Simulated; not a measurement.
## How far is this AlCu from the hull?

Method: DFT PBE, scalar-relativistic, plane waves, PAW. All cells share a 420 eV cutoff and Γ-centred k meshes spaced at most about 0.3 Å⁻¹ (about 0.25 or finer for metals, 2π included). No spin polarisation.

The zero of energy is the elements' standard structures at the same level; no fitted shifts are applied.

These are static total energies at zero pressure.

The competitors are the elements and 6 reference phases of this chemical system (from databases or known types: Al2Cu, Al3Cu, Al3Cu2, Al4Cu9, AlCu, AlCu3), relaxed at the same level; other known phases may be missing.

The candidate was reached from: random cell.

```
Al Cu
1.0
     0.00000    3.03192    3.03192
     3.03192    0.00000    3.03192
     3.03192    3.03192    0.00000
Al Cu
2 2
Direct
  0.75000 0.75000 0.75000
  0.50000 0.50000 0.50000
  0.00000 0.00000 0.00000
  0.25000 0.25000 0.25000
```

**Question.** Where does it stand against these competitors?

**Answer.** Not the lowest form: another structure of the same formula lies lower. Its formation energy is 0.022 eV/atom. The lowest competing phase at this composition is this:

```json
{"phase": "AlCu", "space group": "P-1 (No. 2)", "source": "Materials Project", "share of atoms": "1.0000", "ΔE_f (eV/atom)": "-0.220"}
```

The candidate lies 0.24 eV/atom above this phase. The candidate matches no cell in the subsets of the Crystallography Open Database and the Materials Project at hand. A phase this far over the hull is unlikely to be made. The Crystallography Open Database lists this formula in another space group (No. 12). It has the NaTl (B32) type.
